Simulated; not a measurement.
In the unnamed program at the r²SCAN level (PAW), TaN in the rock salt structure (Fm-3m) relaxes to a = 4.396 Å. N has 6 nearest neighbours from 2.20 Å (octahedral); Ta has 6 nearest neighbours from 2.20 Å (octahedral). Its formation energy from the elements is -0.95 eV/atom, with no fitted shifts.

Electronic character: metallic (no gap). Gap from r²SCAN with spin–orbit coupling: none (metallic).

An equation-of-state fit gives a bulk modulus of 351 GPa. The relaxed-ion elastic constants in GPa are C11 = 762, C12 = 146, C44 = 56.7. The elastic constants imply a Debye temperature near 428 K. The highest mode at Γ lies at 393 cm⁻¹. Bader charges are N -1.95, Ta +1.95 e.

The cell was relaxed with r²SCAN under the symmetry of its start; of distortions, only those at the zone centre were tested. The run is not spin-polarised. As this level gives no gap, shear constants depend on the k-mesh and smearing (Fermi–Dirac, 0.1 eV here). As this level gives no gap, phonon frequencies hold no LO–TO term and depend on the k-mesh and smearing (Fermi–Dirac, 0.1 eV here). The references are the lowest solids computed at this level, not always the standard phases (solids in place of the gases). Spin–orbit coupling is left out wherever it is not named.

Potentials: the later of the program's two PAW sets.
